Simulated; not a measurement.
**IrC: frozen-core PAW against all-electron methods**

```
Ir C
1.0
     3.23402    0.00000    0.00000
    -1.61701    2.80074    0.00000
     0.00000    0.00000    5.48490
Ir C
2 2
Direct
  0.33333 0.66667 0.00381
  0.66667 0.33333 0.50381
  0.33333 0.66667 0.37219
  0.66667 0.33333 0.87219
```

Atoms are numbered in the order listed.

The conventional cell has a = 3.234 Å, b = 3.234 Å, c = 5.485 Å, α = 90.00°, β = 90.00°, γ = 120.00°. Ir (atom 1) has 4 C at 2.00 to 2.02 Å as nearest neighbours. C (atom 3) has 4 Ir at 2.00 to 2.02 Å as nearest neighbours.

The cell was built from the wurtzite type and relaxed in the same program, and has space group P6_3mc; it needn't be a known or the stable phase.

Spin–orbit coupling is left out, though it moves levels of the heavy atoms by tenths of an eV or more.

All numbers are computed: DFT, PBE, PAW with the program's default frozen-core files, scalar-relativistic; DFT, PBE, all-electron PAW with datasets made for the crystal, scalar-relativistic; DFT, PBE, all-electron LAPW, scalar-relativistic.

For PAW: a Γ-centred 12×12×6 k mesh, Fermi–Dirac smearing of 0.05 eV, cutoff 420 eV, no spin polarisation. The crystal-made all-electron datasets (AE datasets) take a cutoff of 420 eV at this cell. LAPW targets a basis error of 1 meV/atom. The runs share mesh, smearing and spin set-up. Plane-wave (PAW) pressures include the program's estimate of the Pulay term.

Stress and pressure are positive in compression.

Spin–orbit coupling is left out, which moves gradients at and beside heavy atoms by some per cent and at worst by a factor of two.

In a metal, gradients converge slowly with the k mesh: the values move by tens of per cent from one mesh to another, at times in sign, so only the comparison on one mesh counts.

Levels count from the Fermi level.

| quantity | PAW | AE datasets | LAPW |
| --- | --- | --- | --- |
| pressure (GPa) | 0.00 | 0.02 | 0.02 |
| highest filled level at A (eV) | -2.104 | -2.104 | -2.104 |
| lowest empty level at A (eV) | 2.810 | 2.811 | 2.811 |
| highest filled level at Γ (eV) | -0.868 | -0.866 | -0.866 |
| lowest empty level at Γ (eV) | 3.578 | 3.584 | 3.584 |
| highest filled level at H (eV) | -1.077 | -1.078 | -1.078 |
| lowest empty level at H (eV) | 0.339 | 0.341 | 0.341 |
| field gradient Vzz at Ir1 (10²¹ V/m²) | 7.40 | 7.44 | – |

Run times: 3 timed runs behind this (inputs of 4 atoms) took 64 s to 3 min of wall time each, on one thread (processor not recorded). The program was a development build.
